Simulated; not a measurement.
**RaPtSb (space group P-6m2, from a cell of BaSbPt)**

Method: PBEsol, scalar-relativistic; no spin polarisation; PAW, 600 eV, Γ-centred 8×8×6 mesh, 0.05 eV Gaussian smearing. The datasets are the program's generated set soft_2.

```
Ra Pt Sb
1.0
     4.55375    0.00000    0.00000
    -2.27688    3.94367    0.00000
     0.00000    0.00000    5.06468
Ra Pt Sb
1 1 1
Cartesian
  0.0000 0.0000 0.0000
  0.0000 2.6291 2.5323
  2.2769 1.3146 2.5323
```

This is a trial structure made by placing the elements on a prototype's sites, so it needn't be the stable form.

The cell is relaxed to zero pressure at this level.

The cell has space group P-6m2 (read at 0.01 Å). In it the stress is 0.04, 0.04, -0.07, 0.00, 0.00, 0.00 GPa, so the shape isn't fully relaxed, and the largest force component 0.000 eV/Å. Each change below starts from this cell, without further relaxation. Stress is in GPa, positive in compression, in the order xx, yy, zz, yz, xz, xy; energies are counted from the cell above and are free energies with the smearing's entropy, which match forces and stress in a metal.

Question: What happens when atom 2 (Pt) is moved by 0.20 Å along z?

Answer: The energy changes by 17.2 meV per cell, and the force on it along the shift is -0.187 eV/Å (−F/u = 0.94 eV/Å²). Stress: -0.17, -0.17, 0.24, 0.00, 0.00, 0.00.
```tsv
atom	Fx (eV/Å)	Fy	Fz
Ra1	0.000	0.000	0.189
Pt2	0.000	0.000	-0.187
Sb3	0.000	0.000	-0.002
```
In a harmonic crystal the energy would rise by −½F·u = ½ × 0.94 × 0.20² eV = 18.7 meV, close to the run's value; the rest is anharmonic or numerical.

Question: What stress follows from an engineering strain of 3 % in yy, atoms carried along?

Answer: -1.50, -3.43, -1.15, 0.00, 0.00, 0.00 GPa; the energy changes by 30.5 meV per cell.
```tsv
atom	Fx (eV/Å)	Fy	Fz
Ra1	0.000	-0.074	0.000
Pt2	0.000	0.170	0.000
Sb3	0.000	-0.097	0.000
```
The change of the stress over the strain gives a clamped-atom stiffness of about 116 GPa for this component, a secant value that lies under the elastic constant in tension and over it in compression, by several per cent for each per cent of strain.
In a harmonic crystal the energy would rise by V(½Cε² − σ₀ε), with σ₀ the stress of the unstrained cell, = 28.9 meV, close to the run's value; the rest has the sign of the anharmonic part, which a secant stiffness overstates.

Scalar-relativistic only: spin–orbit splittings of the heavy atoms' levels are missing. The cell is a metal with an odd number of electrons, and spin polarisation wasn't tried.

Time and hardware: 3 timed runs behind this (PBEsol single point; inputs of 3 atoms) took 12 to 30 s of wall time each, on 4 threads of Intel Xeon Platinum 8259CL (Skylake/Cascade Lake), where recorded. Launch command of the longest: `dft run input.yaml --threads 4 --pin off --max-ram 4096MiB --backend cpu --events-out ev --progress --plain --runs-dir out`. Some hosts were shared, and the program was a development build.
